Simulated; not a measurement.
Input:

ZrB$_{2}$:
```cif
data_B2Zr
_chemical_formula_sum 'Zr1 B2'
_space_group_name_H-M_alt 'P6/mmm'
_space_group_IT_number 191
_space_group_name_Hall '-P 6 2'
_cell_length_a 3.15486
_cell_length_b 3.15486
_cell_length_c 3.50704
_cell_angle_alpha 90.000
_cell_angle_beta 90.000
_cell_angle_gamma 120.000
loop_
_atom_site_label
_atom_site_type_symbol
_atom_site_symmetry_multiplicity
_atom_site_Wyckoff_symbol
_atom_site_fract_x
_atom_site_fract_y
_atom_site_fract_z
_atom_site_occupancy
Zr1 Zr 1 a 0.00000 0.00000 0.00000 1
B1 B 2 d 0.33333 0.66667 0.50000 1
```

This is the PBEsol-relaxed structure.

Q: All from the unnamed program at the PBEsol level (PAW), unless another level is named. Predict the electronic character.

A: metallic (no gap).

Q: Give the formation energy from the elements (no fitted shifts).

A: -1.08 eV/atom.

Q: And the density of states at the Fermi level?

A: 0.09 states/eV per atom (mean over ±0.08 eV).

The PBEsol relaxation kept the symmetry of its start. No spin polarisation was allowed. The references are the lowest solids computed at this level, not always the standard phases. Scalar-relativistic: spin–orbit coupling is off unless named, which matters more the heavier the elements.

Potentials: the earlier of the program's two PAW sets. The files were generated under PBE; for other functionals the program regenerates the frozen cores, and for LDA and PBEsol the local potential too.
